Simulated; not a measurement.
**Property card for two-dimensional WSe₂**

WSe₂:
```
WSe2
1.0
    3.30558     0.00000     0.00000
    0.00000     5.94988     0.00000
    0.00000     0.00000    34.00000
W Se
2 4
Direct
  0.25000   0.81050   0.50251
  0.75000   0.18950   0.49749
  0.75000   0.91623   0.55564
  0.25000   0.42321   0.54125
  0.25000   0.08377   0.44436
  0.75000   0.57679   0.45875
```
The layer is periodic in x and y and isolated along z.

Method: plane-wave PAW PBE. Lattice and atoms are relaxed at this level; other levels are named.

Structure:

```json
{
  "In-plane lattice": "a = 3.306 Å, b = 5.950 Å",
  "distance_between_the_outermost_nuclei": "3.78 Å"
}
```

Electronic structure:

```json
{
  "electronic_character": "metallic",
  "work_function": "4.96 eV",
  "Gap with spin–orbit coupling": "about 0.03 eV on the mesh and path"
}
```

Phonons:

```json
{
 "highest_zone_centre_frequency": "36.3 meV",
 "Dynamical stability at Γ": "no clearly imaginary mode"
}
```

Space group P2_1/m (1T′-type). The layer was typed in or built on a layer type; whether it exists free-standing was not checked. Symmetry was held in the PBE relaxation. No spin polarisation was allowed. As this level gives no gap, phonon frequencies hold no LO–TO term and depend on the k-mesh and smearing (Fermi–Dirac, 0.1 eV here). Spin–orbit coupling is left out wherever it is not named.

Potentials: the later of the program's two PAW sets.
